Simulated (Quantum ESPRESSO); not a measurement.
# Band energies of MoSe2 monolayer at +5 % biaxial strain

```
CELL_PARAMETERS angstrom
      3.43182     0.00000     0.00000
     -1.71591     2.97204     0.00000
      0.00000     0.00000    16.30000
ATOMIC_POSITIONS crystal
  Se 0.00000 0.00000 0.90133
  Se 0.00000 0.00000 0.09867
  Mo 0.33333 0.66667 0.00000
```

PBEsol (Quantum ESPRESSO, PseudoDojo norm-conserving, 86 Ry, without SOC); path ΓMKΓ; energies in eV from the valence-band maximum.

```
k (1/Å)  point  band 19  band 20  band 21  band 22  band 23  band 24  band 25  band 26
-------  -----  -------  -------  -------  -------  -------  -------  -------  -------
0.00         Γ    -2.57    -1.57    -1.57    -1.49     0.00     2.46     2.46     2.79
0.21              -2.45    -2.19    -1.76    -1.04    -0.10     2.16     2.37     2.60
0.42              -2.91    -2.18    -2.12    -1.03    -0.49     1.91     2.06     2.18
0.63              -3.66    -2.61    -1.68    -1.35    -0.92     1.77     1.82     2.53
0.85              -3.86    -2.90    -1.57    -1.30    -0.92     1.50     1.84     3.07
1.06         M    -3.85    -3.01    -1.64    -1.15    -0.75     1.41     1.84     3.29
1.30              -3.80    -3.00    -2.08    -1.66    -0.54     1.39     2.03     3.15
1.67         K    -3.93    -3.53    -2.82    -1.92    -0.23     0.90     2.69     2.70
1.86              -3.63    -3.29    -2.93    -1.74    -0.44     1.18     2.39     2.68
2.04              -3.68    -3.06    -2.61    -1.37    -0.75     1.62     1.82     2.47
2.23              -3.63    -2.98    -2.10    -1.04    -0.86     1.58     1.88     2.12
2.42              -2.94    -2.57    -2.10    -0.86    -0.58     1.81     1.90     2.07
2.61              -2.39    -2.36    -1.95    -0.93    -0.20     2.01     2.18     2.46
2.89         Γ    -2.57    -1.57    -1.57    -1.49     0.00     2.46     2.46     2.79
```

The PBEsol gap is indirect, 0.90 eV, from Γ to K; the smallest direct gap is 1.13 eV. The valence-band maximum lies 5.39 eV below the vacuum level.

Spin-orbit splittings are left out.

Geometry strained from the cell relaxed with PBEsol, atoms relaxed again.
